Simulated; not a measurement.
According to the unnamed program at the LDA level (PAW), NaNbO3 in the orthorhombic phase (Pnma; Na on 4c, Nb on 4a, O on 4c, O on 8d) relaxes to a = 5.470 Å, b = 7.681 Å, c = 5.381 Å. Nb has 6 nearest neighbours from 1.97 Å (octahedral). Its formation energy from the elements is -2.63 eV/atom, with no fitted shifts.

The Kohn–Sham gap is 2.20 eV (smallest direct gap 2.23 eV).

The bulk modulus is 131 GPa. The elastic constants imply a Debye temperature near 642 K. Without the LO–TO term the highest mode at Γ lies at 914 cm⁻¹.

Symmetry was held in the LDA relaxation. At this level the phase is dynamically unstable (imaginary phonons). No spin polarisation was allowed. The references are the lowest solids computed at this level, not always the standard phases (solids in place of the gases). Scalar-relativistic: spin–orbit coupling is off unless named, which matters more the heavier the elements.

Potentials: the later of the program's two PAW sets.
